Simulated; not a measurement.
Here is the system:

TiPbO$_{3}$:
```cif
data_O3PbTi
_chemical_formula_sum 'Ti1 Pb1 O3'
_space_group_name_H-M_alt 'Pm-3m'
_space_group_IT_number 221
_space_group_name_Hall '-P 4 2 3'
_cell_length_a 3.92280
_cell_length_b 3.92280
_cell_length_c 3.92280
_cell_angle_alpha 90.000
_cell_angle_beta 90.000
_cell_angle_gamma 90.000
loop_
_atom_site_label
_atom_site_type_symbol
_atom_site_symmetry_multiplicity
_atom_site_Wyckoff_symbol
_atom_site_fract_x
_atom_site_fract_y
_atom_site_fract_z
_atom_site_occupancy
Ti1 Ti 1 b 0.50000 0.50000 0.50000 1
Pb1 Pb 1 a 0.00000 0.00000 0.00000 1
O1 O 3 c 0.00000 0.50000 0.50000 1
```

This is the HSE06-relaxed structure.

Task: All from the unnamed program at the HSE06 level (PAW), unless another level is named. Estimate the gap with spin–orbit coupling.

Result: 2.67 eV (at the special points and the edges found without it).

Task: Next, the valence-band maximum?

Result: at X.

Task: What about the conduction-band minimum?

Result: at Γ.

This is a known high-temperature phase of the composition, computed here at zero pressure and temperature. Symmetry was held in the HSE06 relaxation; whether a distortion lowers the energy is not shown. The run is not spin-polarised. The hybrid was solved on a coarse mesh, the path and, where they were found, the r²SCAN edge points; its band edges are the extreme levels among these. Scalar-relativistic: spin–orbit coupling is off unless named, which matters more the heavier the elements.

Potentials: the earlier of the program's two PAW sets. The files were generated under PBE; for other functionals the program regenerates the frozen cores, and for LDA and PBEsol the local potential too.
